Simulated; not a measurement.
A starting guess for ZrGe₂:

```xyz
3
Lattice="4.4460 0.0000 0.0000 -2.2230 3.8504 0.0000 0.0000 0.0000 4.8140" Properties=species:S:1:pos:R:3 pbc="T T T"
Zr     0.0000     0.0000     0.0000
Ge     0.0000     2.5669     2.4070
Ge     2.2230     1.2835     2.4070
```

Q: What pressure does DFT-PBE with PAW potentials find here?

A: -11.5 GPa.

Q: Cell and atoms are relaxed under the start's symmetry. What changes?

A: The volume shrinks by 29.5 % and the energy changes by -680 meV/atom; space group P6/mmm. Structure at the end of this first relaxation, on a coarse k-mesh:
```xyz
3
Lattice="4.3767 0.0000 0.0000 -2.1884 3.7904 0.0000 0.0000 0.0000 3.5023" Properties=species:S:1:pos:R:3 pbc="T T T"
Zr     0.0000     0.0000     0.0000
Ge     0.0000     2.5269     1.7511
Ge     2.1884     1.2635     1.7511
```

A made-up cell: these elements were put on the sites of a structure type; neither database checked (COD, Materials Project) lists it. COD files the formula under space group No. 63, so this cell is another polymorph or a model. Its standing as an ambient phase is unchecked. The cell was relaxed with PBE under the symmetry of its start; whether a distortion lowers the energy is not shown. No spin polarisation was allowed.

Potentials: the later of the program's two PAW sets.
